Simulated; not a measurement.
With plane-wave PAW r²SCAN, CsSnBr$_{3}$ in the cubic perovskite structure (Pm-3m) relaxes to a = 5.819 Å. Cs has 12 nearest neighbours from 4.11 Å (cuboctahedral); Sn has 6 nearest neighbours from 2.91 Å (octahedral). Its formation energy from the elements is -1360 meV/atom, with no fitted shifts.

It is gapped at this level: 0.61 eV (direct). The valence maximum lies at R and the conduction minimum at R. The screened hybrid HSE06 puts the gap at 0.81 eV. Gap from r²SCAN with spin–orbit coupling: 0.26 eV. The hole mass is 0.057 mₑ (isotropic).

An equation-of-state fit gives a bulk modulus of 21.8 GPa. The relaxed-ion elastic constants in GPa are C11 = 50.2, C12 = 7.6, C44 = 5.8. The elastic constants imply a Debye temperature near 153 K. Without the LO–TO term the highest mode at Γ lies at 59 cm⁻¹. Bader charges are Cs +0.89, Sn +1.18, Br -0.69 e.

The cell was relaxed with r²SCAN under the symmetry of its start. The references are the lowest solids computed at this level, not always the standard phases. Spin–orbit coupling is left out wherever it is not named.

Potentials: the later of the program's two PAW sets.
